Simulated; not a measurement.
According to PBEsol in a plane-wave PAW code, HfScTaN$_{3}$ in the trigonal phase (P3m1; Pearson symbol hP6) relaxes to a = 3.142 Å, c = 7.668 Å. Hf has 6 nearest neighbours from 2.22 Å (octahedral); Sc has 6 nearest neighbours from 2.22 Å (octahedral); Ta has 6 nearest neighbours from 2.20 Å (octahedral); N on 1c has 6 nearest neighbours from 2.23 Å (octahedral). Its formation energy from the elements is -1.74 eV/atom, with no fitted shifts.

Electronic character: metallic (no gap).

The bulk modulus is 2790 kbar.

The start of the workflow was typed in or built on a structure type; neither database checked (COD, Materials Project) lists it. Its standing as an ambient phase is unchecked. The PBEsol relaxation kept the symmetry of its start; whether a distortion lowers the energy is not shown. The run is not spin-polarised. With an odd number of electrons in the cell and no spin polarisation, the count alone makes it a metal. The references are the lowest solids computed at this level, not always the standard phases (solids in place of the gases). Spin–orbit coupling is left out wherever it is not named.

Potentials: the earlier of the program's two PAW sets. The files were generated under PBE; for other functionals the program regenerates the frozen cores, and for LDA and PBEsol the local potential too.
